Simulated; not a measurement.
Which arrangement of a defect in β-Si3N4 is lowest?

Calculated with an electronic-structure code (density functional theory, PAW, plane waves); no spin–orbit coupling unless a column names it. Supercell Si17ZrN23, charge 0, a = 7.625 Å, b = 7.625 Å, c = 8.731 Å, α = 90.00°, β = 90.00°, γ = 120.00°, the single k point (¼, ¼, ¼) without its symmetry partners. All starts hold the same atoms, so total energies compare directly. Each was relaxed with PBEsol in a fixed cell; other functionals are single points on PBEsol atoms.

Starts (places in fractions of the cell):
- start 1: Zr started on a Si site and a N vacancy, 3.09 Å apart on the ideal sites at (0.232, 0.406, 0.417; 0.700, 0.670, 0.417)
- start 2: Zr started on a Si site and a N vacancy, 1.73 Å apart on the ideal sites at (0.232, 0.406, 0.417; 0.333, 0.667, 0.417)
- start 3: Zr started on a Si site and a N vacancy, 1.74 Å apart on the ideal sites at (0.232, 0.406, 0.417; 0.970, 0.300, 0.417)
- start 4: Zr started on a Si site and a N vacancy, 5.85 Å apart on the ideal sites at (0.232, 0.406, 0.417; 0.670, 0.970, 0.917)

Which start is likely to end lowest, and by about how much?

PBEsol: start 2, by 0.73 eV over the next; HSE06: start 2, by 0.67 eV over the next.

| start | PBEsol energy above the lowest (eV) | HSE06 energy above the lowest (eV) | moment (μB; PBEsol, HSE06) | nearest atoms at the end (Å) |
| --- | --- | --- | --- | --- |
| start 1 | 2.65 | 2.75 | 1.0; 1.0 | N 1.96, N 1.98, N 1.99, N 2.00 |
| start 2 | 0.00 | 0.00 | 1.0; 1.0 | N 2.02, N 2.02, N 2.10, N 2.63 |
| start 3 | 0.73 | 0.67 | 1.0; 1.0 | N 1.99, N 2.02, N 2.02, Si 2.78 |
| start 4 | 2.46 | 2.59 | 1.0; 1.0 | N 1.98, N 1.99, N 2.00, N 2.02 |

The functionals agree on the lowest. By HSE06 the Boltzmann weight of the second against the lowest is about 0.0004 at 1000 K, before site counts and vibrations. By HSE06, against the pair started farthest apart (start 4), the nearest (start 2) lies 2.59 eV lower; the far pair isn't yet free of its partner and images.

Nearest atoms count from the first placed atom, else from the first vacant site. Each end is a point of small forces, not tested as a minimum, and a lower structure may exist that no start reached.

Time and hardware: 8 timed runs behind this (inputs of 41 atoms) needed 6.6 to 14 s of wall time each (median 10 s), on one NVIDIA H100 GPU, with 4 threads of AMD EPYC 7R13. For example: PBEsol relaxation (3 runs), 6.9 to 9.5 s each; HSE06 single point (4 runs), 11 to 14 s each. Launch command: `dft run in.yaml --threads 4 --pin off --max-ram 42750MiB --runs-dir r --events-out ev --progress --plain --backend cuda --devices 0, --max-vram 37GiB`. Each time covers all that its run computed. The hosts were shared, so the times are rough. The program was a development build.
